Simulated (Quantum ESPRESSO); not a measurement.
```yaml
crystal:
  lattice:
    - [6.75934, 0.00000, 0.00000]
    - [-3.37967, 5.85376, 0.00000]
    - [0.00000, 0.00000, 6.94432]
  atoms:
    - { symbol: Y, position: [0.65451, 0.00000, 0.75000] }
    - { symbol: Y, position: [0.34549, 0.00000, 0.25000] }
    - { symbol: Y, position: [0.00000, 0.65451, 0.75000] }
    - { symbol: Y, position: [0.00000, 0.34549, 0.25000] }
    - { symbol: Y, position: [0.34549, 0.34549, 0.75000] }
    - { symbol: Y, position: [0.65451, 0.65451, 0.25000] }
    - { symbol: F, position: [0.30688, 0.93316, 0.92112] }
    - { symbol: F, position: [0.69312, 0.06684, 0.07888] }
    - { symbol: F, position: [0.06684, 0.37372, 0.92112] }
    - { symbol: F, position: [0.93316, 0.62628, 0.07888] }
    - { symbol: F, position: [0.62628, 0.69312, 0.92112] }
    - { symbol: F, position: [0.37372, 0.30688, 0.07888] }
    - { symbol: F, position: [0.93316, 0.30688, 0.57888] }
    - { symbol: F, position: [0.06684, 0.69312, 0.42112] }
    - { symbol: F, position: [0.37372, 0.06684, 0.57888] }
    - { symbol: F, position: [0.62628, 0.93316, 0.42112] }
    - { symbol: F, position: [0.69312, 0.62628, 0.57888] }
    - { symbol: F, position: [0.30688, 0.37372, 0.42112] }
    - { symbol: F, position: [0.66667, 0.33333, 0.81799] }
    - { symbol: F, position: [0.33333, 0.66667, 0.18201] }
    - { symbol: F, position: [0.33333, 0.66667, 0.68201] }
    - { symbol: F, position: [0.66667, 0.33333, 0.31799] }
    - { symbol: F, position: [0.00000, 0.00000, 0.75000] }
    - { symbol: F, position: [0.00000, 0.00000, 0.25000] }
```
The geometry is a computed Materials Project entry, not a measured one. It is YF3 in P-3c1; whether this form has been observed was not checked. Stability against distortions was not tested. The run has no spin polarisation.

A lattice sum over point charges, one formal value an element (Y +3, F -1), with no Sternheimer factor, costs far less than a self-consistent run. Taken along the main axis of each site's self-consistent tensor, it gives:

```tsv
site	V along that axis, point charges (a.u.)
F1 (atoms 7, 8, 9, 10, 11, 12, …)	-0.058
F2 (atoms 19, 20, 21, 22)	-0.083
F3 (atoms 23, 24)	-0.079
```

Question: How do the values of PBE PAW (JTH datasets; density from pw.x of a modified build of Quantum ESPRESSO, gradients reconstructed from it by a script) compare?

Answer: 
```csv
site,"Vzz, PAW (a.u.)",PAW over point charges
F1,-0.380,6.6
F2,-0.568,6.8
F3,-0.428,5.4
```
  Cores are frozen. Against all-electron runs on small test molecules, this scheme's |Vzz| missed by −6 to +4 % (−29 % in KF) on F. Y had no test against all-electron runs. Where η passes 0.9 the sign of Vzz means little.
